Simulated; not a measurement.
K$_{2}$O (anti-fluorite, Fm-3m), LDA in a plane-wave PAW code: ε∞ = 3.23, cell volume 59.09 Å³. Infrared-active transverse modes:

| ω_TO (cm⁻¹) | oscillator strength S_xx (e²/amu) |
|---|---|
| 233.6 | 0.3047 |

### Question
Compute the static dielectric constant.

### Answer
Each mode adds (4.921e7/V) S/ω²: 4.65. So ε0 = 7.87.

### Question
What LO frequency does the Lyddane–Sachs–Teller relation give?

### Answer
ω_LO = ω_TO √(ε0/ε∞) = 365 cm⁻¹.

The cell was relaxed with LDA under the symmetry of its start; phonons on a q-mesh show no instability.

Potentials: the later of the program's two PAW sets.
